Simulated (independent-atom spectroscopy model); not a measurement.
Simulated microprobe data: single-scattering Monte Carlo (8000 tracks, Dirac elastic cross sections, Joy-Luo stopping), k-ratios against notional pure-element standards, absorption on the way out, no fluorescence or Coster-Kronig feeding. H to Be give no line.

Problem. At 20 keV and take-off angle 40° a compound of density 8.094 g/cm³ gives the k-ratios Zr Lα 0.389, P Kα 0.127, Ru Lα 0.311. It holds only these elements. What is its simplest formula?

Solution. The composition follows by iterating the matrix correction: ZrPRu, with mass fractions Zr 40.9 %, P 13.9 %, Ru 45.3 %. The matrix corrections, mass fraction over k-ratio, are Zr 1.05, P 1.09, Ru 1.46; the escaping fractions of the generated X-rays are Zr 0.71, P 0.70, Ru 0.56.

Run: 1.0 s of CPU time on 1 thread of Intel(R) Xeon(R) Processor @ 2.60GHz (shared host), peak memory 0.87 GiB. The time includes the standards where they had not yet been cached.
